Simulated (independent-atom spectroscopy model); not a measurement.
X-ray fluorescence of CsAsH₂O₄

Material: CsAsH₂O₄, density 3.615 g/cm³ (from a cell in the Crystallography Open Database). Simulated primary fluorescence of a thick homogeneous sample (Sherman equation, xraylib cascade cross sections); no secondary enhancement or detector response. Only a fixed set of main lines is modelled (Kα, Kβ; from Sc Lℓ, Lη, Lα, Lβ1-4,6,15, Lγ1-3; from Gd Mα and Mβ, which are rough), and Siegbahn partners within 80 eV are merged at their weighted mean. Lines under 1 keV or 0.3 % are left out.

Conditions: 17.479 keV photons, incidence 45°, take-off 45° from the surface.

```
energy (keV)  assignment  relative intensity  depth (μm)
       4.285    Cs Lα1,2                 3.0         5.9
       4.620      Cs Lβ1                 2.1         7.0
       4.690    Cs Lβ3,4                 1.3         7.2
       4.935   Cs Lβ2,15                0.62         8.1
      10.532    As Kα1,2               100.0          16
      11.724    As Kβ1,3                17.7          19
      11.864      As Kβ2                0.67          19
```

The depth is the 1/e sampling depth of each line in this geometry.

**Question.** How do the shares of the listed intensity compare with the atomic fractions?

**Answer.** As: 94.5 % of the intensity, 12.5 % of the atoms; Cs: 5.5 % of the intensity, 12.5 % of the atoms. Excitation, fluorescence yield and absorption in the matrix differ from line to line. No peak is listed for H, O (not excited, outside the range or under the cut).
